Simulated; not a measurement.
CdO (rock salt, Fm-3m) at seven volumes, plane-wave PAW r²SCAN, scaled uniformly. One row is withheld.

```json
[
 {"V (Å³/atom)": "11.854", "P (GPa)": "17.51"},
 {"V (Å³/atom)": "12.245", "P (GPa)": "10.64"},
 {"V (Å³/atom)": "12.635", "P (GPa)": "4.87"},
 {"V (Å³/atom)": "13.026", "P (GPa)": "0.00"},
 {"V (Å³/atom)": "13.417", "P (GPa)": "-4.09"},
 {"V (Å³/atom)": "13.808", "P (GPa)": "-7.55"},
 {"V (Å³/atom)": "14.199", "P (GPa)": "?"}
]
```

### Question
Fit the shown pressures and predict the withheld one.

### Answer
P = (3/2)B₀(x^(7/2) − x^(5/2))[1 + (3/4)(B′ − 4)(x − 1)] with x = (V₀/V)^(2/3). Least squares on the six rows gives V₀ = 13.026 Å³/atom, B₀ = 149 GPa, B′ = 4.71. At V = 14.199, x = 0.9441 and P = -10.49 GPa. The run itself gave -10.45 GPa.

Symmetry was held in the r²SCAN relaxation; phonons on a q-mesh show no instability. The volume moved by 20 % from the start of the relaxation.

Potentials: the later of the program's two PAW sets.
